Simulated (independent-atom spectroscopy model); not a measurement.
Model calculation of the refractive index n = 1 − δ + i β from Henke atomic scattering factors, independent atoms; the tables cover 30 eV to 30 keV.

The intended calculation: Ba₃LiRu₂O₉, density 5.921 g/cm³, photon energy 1486.7 eV.

Q: This was typed. What does the program do?

```yaml
formula: Ba3LiRu2O9
density: 0.5921   # g/cm3
photon_energy: 1486.7   # eV
```

A: It runs and returns δ = 4.225e-05, β = 1.340e-05. The density was typed ten times too small, and δ and β scale with it. The sound input gives δ = 4.225e-04 and β = 1.340e-04.
